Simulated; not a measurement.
Be2Si:
```
CELL_PARAMETERS angstrom
      2.40894     0.00000     0.00000
     -1.20447     2.08620     0.00000
      0.00000     0.00000    34.00000
ATOMIC_POSITIONS crystal
  Be 0.66667 0.33333 0.44070
  Si 0.00000 0.00000 0.50000
  Be 0.33333 0.66667 0.55930
```
Free-standing layer in the xy plane with vacuum along z and no interaction between images.

Relaxed with PBE.

Question: Tabulate the total density of states from plane-wave PAW PBE.

Answer: States/eV per cell of 3 atoms, means over 0.25 eV bins, energy of the bin centre from the Fermi level.

```
E (eV)  total
------  -----
-7.85    0.51
-7.60    0.52
-7.35    0.57
-7.10    0.48
-6.85    0.43
-6.60    0.40
-6.35    0.46
-6.10    0.50
-5.85    0.51
-5.60    0.51
-5.35    0.53
-5.10    0.81
-4.85    0.81
-4.60    0.94
-4.35    0.82
-4.10    0.66
-3.85    0.86
-3.60    0.85
-3.35    0.92
-3.10    1.12
-2.85    1.32
-2.60    1.24
-2.35    0.90
-2.10    0.74
-1.85    0.60
-1.60    0.53
-1.35    1.08
-1.10    1.76
-0.85    1.46
-0.60    1.01
-0.35    0.47
-0.10    0.38
0.15     0.23
0.40     0.26
0.65     0.76
0.90     0.75
1.15     0.99
1.40     1.17
1.65     1.85
1.90     1.19
2.15     0.93
2.40     1.52
2.65     1.33
2.90     1.08
3.15     1.11
3.40     1.13
3.65     1.36
3.90     0.84
4.15     1.36
4.40     1.09
```

Space group P-3m1 (1T M2X-type). The layer was typed in or built on a layer type; whether it exists free-standing was not checked. The PBE relaxation kept the symmetry of its start; whether a distortion lowers the energy is not shown.

Potentials: the later of the program's two PAW sets.
